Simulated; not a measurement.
A starting guess for BRh:

```
CELL_PARAMETERS angstrom
      2.64468     0.00000     0.00000
      0.00000     2.64468     0.00000
      0.00000     0.00000     2.64468
ATOMIC_POSITIONS crystal
  Rh 0.00000 0.00000 0.00000
  B  0.50000 0.50000 0.50000
```

Question: What pressure does PBEsol (plane waves, PAW) find here?

Answer: 14.2 GPa.

Question: Cell and atoms are relaxed under the start's symmetry. What changes?

Answer: The volume grows by 4.1 % and the energy changes by -16 meV/atom; space group Pm-3m. Structure at the end of this first relaxation, on a coarse k-mesh:
```
CELL_PARAMETERS angstrom
      2.68034     0.00000     0.00000
      0.00000     2.68034     0.00000
      0.00000     0.00000     2.68034
ATOMIC_POSITIONS crystal
  Rh 0.00000 0.00000 0.00000
  B  0.50000 0.50000 0.50000
```

The cell is a constructed one: a structure type filled with these elements; neither database checked (COD, Materials Project) lists it. Its standing as an ambient phase is unchecked. Symmetry was held in the PBEsol relaxation. At this level the phase is dynamically unstable (imaginary phonons). The run is not spin-polarised.

Potentials: the earlier of the program's two PAW sets. The files were generated under PBE; for other functionals the program regenerates the frozen cores, and for LDA and PBEsol the local potential too.
